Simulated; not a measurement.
SnO:
```
SnO
1.0
    0.00000     2.68774     2.68774
    2.68774     0.00000     2.68774
    2.68774     2.68774     0.00000
O Sn
1 1
Direct
  0.25000   0.25000   0.25000
  0.00000   0.00000   0.00000
```

Relaxed with PBEsol. Special points in fractions of this cell's reciprocal vectors: Γ (0.000, 0.000, 0.000); X (0.500, 0.000, 0.500); U (0.625, 0.250, 0.625); K (0.375, 0.375, 0.750); L (0.500, 0.500, 0.500); W (0.500, 0.250, 0.750).

Question: List the band energies nearest the Fermi level at these points for DFT-PBEsol with PAW potentials.

Answer: In eV from the Fermi level; about four levels below and three above (degenerate sets whole), none deeper than 8.9 eV; … stands for higher levels left out; points with the same levels are listed once.

| k | below | above |
|---|---|---|
| Γ | -6.35 -3.82 -3.82 -3.82 | … |
| X | -5.04 -5.04 -0.76 -0.12 | 5.24 … |
| U | -7.89 -5.71 -4.79 -0.33 | 0.66 3.37 … |
| L | -8.20 -4.26 -4.26 -2.44 | 1.60 … |
| W | -7.84 -5.44 -5.41 | 0.07 1.22 2.61 |

Space group F-43m (zinc blende). The start of the workflow was typed in or built on a structure type; neither database checked (COD, Materials Project) lists it. It is not the phase usual at ambient conditions (space group No. 129). The PBEsol relaxation kept the symmetry of its start. At this level the phase is mechanically unstable. The volume moved by 16 % from the start of the relaxation. Scalar-relativistic: spin–orbit coupling is off unless named, which matters more the heavier the elements.

Potentials: the earlier of the program's two PAW sets. The files were generated under PBE; for other functionals the program regenerates the frozen cores, and for LDA and PBEsol the local potential too.
